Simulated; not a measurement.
Au$_{2}$S:
```cif
data_Au4S2
_chemical_formula_sum 'S2 Au4'
_space_group_name_H-M_alt 'P 1'
_space_group_IT_number 1
_cell_length_a 5.32803
_cell_length_b 5.32803
_cell_length_c 5.32803
_cell_angle_alpha 90.000
_cell_angle_beta 90.000
_cell_angle_gamma 90.000
loop_
_space_group_symop_operation_xyz
  'x, y, z'
loop_
_atom_site_label
_atom_site_type_symbol
_atom_site_fract_x
_atom_site_fract_y
_atom_site_fract_z
_atom_site_occupancy
S1 S 0.00000 0.00000 0.00000 1
S2 S 0.50000 0.50000 0.50000 1
Au1 Au 0.25000 0.25000 0.25000 1
Au2 Au 0.25000 0.75000 0.75000 1
Au3 Au 0.75000 0.75000 0.25000 1
Au4 Au 0.75000 0.25000 0.75000 1
```

Relaxed with PBE.

Question: Which orbitals make up the states near the band edges at the PBE level (PAW)?

Answer: Top 1 eV of the valence band: Au 5d 51 %, S 3p 25 %, Au 6s 23 %. Bottom 1 eV of the conduction band: Au 6s 34 %, S 3s 14 %, Au 5d 12 %, S 3p 10 %, outside the projected shells 29 %. Projections are on Löwdin-orthogonalised atomic valence shells; empty p or d shells of many metals are not among them.

Question: Tabulate the density of states.

Answer: States/eV per cell of 6 atoms, in 0.25 eV bins, energy from the valence-band maximum.

```
E (eV)  total  Au 5d  S 3p  Au 6s
------  -----  -----  ----  -----
-7.85    0.00   0.00  0.00   0.00
-7.60    0.00   0.00  0.00   0.00
-7.35    0.00   0.00  0.00   0.00
-7.10    0.00   0.00  0.00   0.00
-6.85    0.00   0.00  0.00   0.00
-6.60    0.00   0.00  0.00   0.00
-6.35   14.75   6.02  6.88   1.71
-6.10    2.28   0.95  1.07   0.22
-5.85    1.30   0.49  0.65   0.09
-5.60    2.24   0.81  1.17   0.13
-5.35    2.71   0.94  1.46   0.12
-5.10    0.98   0.35  0.54   0.03
-4.85    3.12   1.22  1.69   0.05
-4.60    2.17   0.86  1.18   0.03
-4.35    6.34   3.08  3.13   0.02
-4.10    7.68   3.69  3.86   0.02
-3.85    3.25   1.53  1.66   0.01
-3.60    1.05   0.52  0.51   0.02
-3.35    0.58   0.34  0.05   0.19
-3.10   12.14  11.04  0.08   0.90
-2.85   15.26  13.30  0.43   1.33
-2.60   13.62  12.24  0.72   0.48
-2.35   22.66  21.39  0.41   0.66
-2.10   26.03  25.25  0.27   0.38
-1.85   21.76  20.27  0.79   0.53
-1.60   11.87  10.00  0.99   0.73
-1.35    5.61   3.59  1.38   0.52
-1.10    3.28   1.80  1.08   0.30
-0.85    9.36   4.83  3.18   1.12
-0.60    9.12   4.65  1.75   2.62
-0.35    6.84   3.33  1.35   2.10
-0.10    1.99   0.95  0.36   0.67
0.15     0.00   0.00  0.00   0.00
0.40     0.00   0.00  0.00   0.00
0.65     0.00   0.00  0.00   0.00
0.90     0.00   0.00  0.00   0.00
1.15     0.00   0.00  0.00   0.00
1.40     0.00   0.00  0.00   0.00
1.65     0.00   0.00  0.00   0.00
1.90     0.00   0.00  0.00   0.00
2.15     0.11   0.03  0.01   0.03
2.40     0.75   0.11  0.06   0.26
2.65     2.00   0.22  0.18   0.71
2.90     2.91   0.35  0.36   0.95
3.15     3.17   0.42  0.52   0.93
3.40     2.77   0.27  0.46   0.64
3.65     3.65   0.30  0.62   0.77
3.90     3.49   0.14  0.34   0.40
4.15     5.80   0.20  0.87   1.15
4.40     5.26   0.29  1.09   1.38
4.65     3.08   0.22  0.79   0.97
4.90     4.12   0.31  1.06   1.26
5.15     5.39   0.43  1.29   1.38
5.40     4.05   0.29  0.81   0.89
5.65     1.62   0.11  0.31   0.36
5.90     1.06   0.03  0.11   0.16
6.15     1.25   0.02  0.07   0.12
6.40     1.38   0.02  0.07   0.12
6.65     1.53   0.03  0.07   0.13
```

Space group Pn-3m. The workflow started from an entry of the Crystallography Open Database (COD). Whether it is the stable phase at ambient conditions was not checked. The PBE relaxation kept the symmetry of its start; its stability against distortions is not shown here. The volume moved by 20 % from the start of the relaxation. Scalar-relativistic: spin–orbit coupling is off unless named, which matters more the heavier the elements.

Potentials: the later of the program's two PAW sets.
